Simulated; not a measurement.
TiS$_{2}$ (CdI2 type)

```
CELL_PARAMETERS angstrom
      6.62963     0.00000     0.00000
     -1.65741     2.87071     0.00000
      0.00000     0.00000     5.44639
ATOMIC_POSITIONS crystal
  Ti 0.00000 0.00000 0.00000
  Ti 0.50000 0.00000 0.00000
  S  0.33333 0.33333 0.26098
  S  0.83333 0.33333 0.26098
  S  0.16667 0.66667 0.73902
  S  0.66667 0.66667 0.73902
```

The atoms are displaced by Q × the pattern below (from a DFPT mode at M = (0.5, 0.0, 0.0), largest move 1; Q in Å), at fixed cell. (q is in reciprocal vectors of the primitive cell; the cell shown is doubled to hold the pattern.)

```csv
atom,x,y,z
Ti1,-0.827,-0.477,-0.202
Ti2,0.827,0.477,0.202
S3,0.087,0.050,-0.995
S4,-0.087,-0.050,0.995
S5,-0.087,-0.050,0.995
S6,0.087,0.050,-0.995
```

Computed with LDA (plane waves to 420 eV, PAW, scalar-relativistic). k mesh 8×16×9 (Γ-centred), Fermi-Dirac smearing 0.05 eV. E stands for the smeared free energy. With partly filled bands, energies and forces of such displacements shift with the k mesh and the smearing. The relaxation of TiS2 began in C2/m and ended in this group. TiS2 is run without spin polarisation. TiS2 was relaxed with its symmetry unable to fall. The zero of ΔE is the undisplaced structure.

```tsv
Q (Å)	ΔE (eV/cell)	−dE/dQ from forces (eV/Å)
-0.180	…	7.082
-0.150	0.467	6.059
-0.120	…	4.944
-0.090	0.171	3.761
-0.060	…	2.532
-0.030	…	1.273
0.000	0.000	0.000
0.030	…	-1.273
0.060	…	-2.532
0.090	0.171	-3.761
0.120	…	-4.944
0.150	0.467	-6.059
0.180	…	-7.082
```

Task: Some entries are withheld; supply them.

Result: 
- -0.180, ΔE (eV/cell): 0.664
- -0.120, ΔE (eV/cell): 0.301
- -0.060, ΔE (eV/cell): 0.076
- -0.030, ΔE (eV/cell): 0.019
- 0.030, ΔE (eV/cell): 0.019
- 0.060, ΔE (eV/cell): 0.076
- 0.120, ΔE (eV/cell): 0.301
- 0.180, ΔE (eV/cell): 0.664

(A displaced cell: forces are minus the slopes of the energy, force constants its curvatures, and phonons follow from these.)
